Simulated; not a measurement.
Monolayer W$_{2}$CO$_{2}$ (M2XT2 MXene (fcc sites)-type, P-3m1 in the vacuum cell, 5 atoms) under equal strain ε along x and y, atoms relaxed, PBE (plane waves, PAW). Strained cells keep size and symmetry, so buckling is not allowed; words on stability below refer to the unstrained layer.

| ε (%) | tension xx (N/m) |
|---|---|
| -4 | -18.07 |
| -2 | ? |
| 0 | 0.01 |
| 2 | 7.03 |
| 4 | 13.26 |

Problem. Fit the shown tensions and predict the withheld one.

Solution. A parabola gives σ = -0.08 + 390.9ε + (-1462)ε² N/m, whose slope estimates C11 + C12. At ε = -0.02 that is -8.48 N/m. The run itself gave -8.64 N/m.

The layer was typed in or built on a layer type; whether it exists free-standing was not checked. The PBE relaxation kept the symmetry of its start; its stability against distortions is not shown here. The run is not spin-polarised. No Hubbard U is applied. Scalar-relativistic: spin–orbit coupling is off unless named, which matters more the heavier the elements.

Potentials: the later of the program's two PAW sets.
